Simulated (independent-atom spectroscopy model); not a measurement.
Model calculation of the specular X-ray reflectivity by Parratt recursion with Névot-Croce roughness and Henke factors; no beam divergence or background; θ is the grazing angle of incidence, not 2θ. Photon energy 10000 eV (λ = 1.2398 Å).

Q: A film of Al₂O₃ lies on Si (density 2.33 g/cm³, roughness 0.83 nm). What thickness, density and surface roughness give this curve?

(θ (°), log₁₀ R): (0.100, 0.00), (0.150, -0.01), (0.200, -0.08), (0.250, -0.47), (0.300, -1.57), (0.350, -1.86), (0.400, -1.79), (0.450, -2.19), (0.500, -2.88), (0.550, -2.77), (0.600, -2.69), (0.650, -2.95), (0.700, -3.45), (0.750, -3.51), (0.800, -3.37), (0.850, -3.49), (0.900, -3.84), (0.950, -4.07), (1.000, -3.97), (1.050, -3.99), (1.100, -4.21), (1.150, -4.47), (1.200, -4.50), (1.250, -4.47), (1.300, -4.59), (1.350, -4.81), (1.400, -4.93), (1.450, -4.94), (1.500, -5.00), (1.550, -5.15), (1.600, -5.30), (1.650, -5.37), (1.700, -5.42), (1.750, -5.52), (1.800, -5.65), (1.850, -5.76), (1.900, -5.82), (1.950, -5.91), (2.000, -6.02), (2.050, -6.13)

A: The curve was made with thickness 15.6 nm, density 3.83 g/cm³ and roughness 0.44 nm. In a fit the fringe spacing fixes the thickness, the fringe contrast, and the critical angle where the film's is the higher one, the density, and the decay at high angle the roughness. Three successive clear minima on this grid, from 0.75° to 1.2°, give λ/(2Δsin θ) ≈ 16 nm without a refraction correction.
